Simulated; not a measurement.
According to r²SCAN in a plane-wave PAW code, GaAs in the cubic phase (Pa-3; Ga on 8c, As on 8c) relaxes to a = 6.961 Å. Ga has 4 nearest neighbours from 2.41 Å (tetrahedral); As has 4 nearest neighbours from 2.41 Å (tetrahedral).

Electronic character: no gap, with almost no states at the Fermi level (zero-gap or semimetallic). Gap from r²SCAN with spin–orbit coupling: none (metallic).

An equation-of-state fit gives a bulk modulus of 68.1 GPa. Bader charges are Ga +0.72, As -0.72 e.

The workflow started from a Materials Project entry (that database holds measured and hypothetical structures alike); the Crystallography Open Database copy checked does not list it. It is not the phase usual at ambient conditions (space group No. 216). Symmetry was held in the r²SCAN relaxation; its stability against distortions is not shown here. Spin–orbit coupling is left out wherever it is not named.

Potentials: the later of the program's two PAW sets.
